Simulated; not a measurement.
SbTePd₂: what symmetry allows forces and stress to be

```
Sb Te Pd
1.0
     4.30175    0.00000    0.00000
    -2.15087    3.72542    0.00000
     0.00000    0.00000    5.38891
Sb Te Pd
1 1 2
Direct
  0.00000 0.00000 0.51938
  0.66667 0.33333 0.02743
  0.33333 0.66667 0.24942
  0.33333 0.66667 0.70376
```

These are results of DFT PBEsol, scalar-relativistic, plane waves, PAW, not measurements.

Cutoff 420 eV; k points 12×12×8 on the computed 4-atom cell (Γ-centred); Gaussian smearing, width 0.10 eV; no spin polarisation.

This distorted cell has space group P3m1, with 6 operations.

Task: Without a calculation: in which directions can each atom feel a force?

Result: A force must be left unchanged by every operation that keeps its atom in place, so it lies in the space that those operations leave fixed. Atoms that the group maps onto each other feel forces of one size.
```csv
atom,site symmetry,operations at the site,equivalent to atom,allowed force (Cartesian)
Sb1,3m.,6,1,"along (0.00, 0.00, 1.00)"
Te2,3m.,6,2,"along (0.00, 0.00, 1.00)"
Pd3,3m.,6,3,"along (0.00, 0.00, 1.00)"
Pd4,3m.,6,4,"along (0.00, 0.00, 1.00)"
```

That leaves 4 independent force components of 12, tied by 1 condition that the forces sum to zero, so 3 remain. A relaxation in this cell that keeps the symmetry moves the atoms in these directions alone.

Task: And the stress tensor?

Result: It must be invariant under the point group, which leaves 2 independent components: yz, xz, xy vanish; xx = yy.

Task: Do the computed values obey this?

Result: Yes. Forces (eV/Å):
```
Sb1  0.000  0.000 -0.610
Te2  0.000  0.000 -0.386
Pd3  0.000  0.000 -2.142
Pd4  0.000  0.000  3.138
```

Stress (GPa, compression positive, xx yy zz yz xz xy): -4.77 -4.77 6.38 0.00 0.00 0.00. The program imposes the same operations on density, forces and stress, so this confirms the analysis and is no independent test of the calculation.

The PBEsol single point behind this (4 atoms in its input) took 26 s of wall time on one thread (processor not recorded). The program was a development build.
